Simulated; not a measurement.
Total density of states per atom from PBEsol in a plane-wave PAW code, in 0.25 eV bins, energy from the Fermi level:

```
E (eV)  states/eV/atom
------  --------------
-7.85             0.13
-7.60             0.18
-7.35             0.22
-7.10             0.28
-6.85             0.54
-6.60             0.87
-6.35             0.88
-6.10             0.59
-5.85             0.56
-5.60             0.52
-5.35             0.48
-5.10             0.45
-4.85             0.42
-4.60             0.40
-4.35             0.38
-4.10             0.42
-3.85             0.41
-3.60             0.44
-3.35             0.45
-3.10             0.46
-2.85             0.84
-2.60             1.08
-2.35             1.33
-2.10             1.05
-1.85             1.04
-1.60             0.63
-1.35             0.36
-1.10             0.27
-0.85             0.93
-0.60             1.40
-0.35             0.94
-0.10             0.97
0.15              0.65
0.40              0.80
0.65              0.52
0.90              0.62
1.15              0.81
1.40              0.86
1.65              1.36
1.90              1.14
2.15              0.68
2.40              0.46
2.65              0.35
2.90              0.36
3.15              0.46
3.40              0.74
3.65              0.71
3.90              0.96
4.15              0.76
4.40              0.47
4.65              0.41
```

Question: Which compound is it?
A) TeMo, CsCl type
B) BeSe, CsCl type
C) SnMo2C, P6_3/mmc (Sn on 2d, Mo on 4f, C on 2a)
D) MgO, CsCl type

Answer: A, TeMo, CsCl type. Within 0.5 eV of the Fermi level: Mo 4d 81 %, Te 5p 7 %, outside the projected shells 6 %. Projections are on Löwdin-orthogonalised atomic valence shells; empty p or d shells of many metals are not among them.

Space group Pm-3m (CsCl type). The start of the workflow was typed in or built on a structure type; neither database checked (COD, Materials Project) lists it. Its standing as an ambient phase is unchecked. The cell was relaxed with PBEsol under the symmetry of its start; of distortions, only those at the zone centre were tested. No spin polarisation was allowed. Its formation energy is positive at this level, so the cell may be metastable or incomplete. Scalar-relativistic: spin–orbit coupling is off unless named, which matters more the heavier the elements.

Potentials: the earlier of the program's two PAW sets. The files were generated under PBE; for other functionals the program regenerates the frozen cores, and for LDA and PBEsol the local potential too.
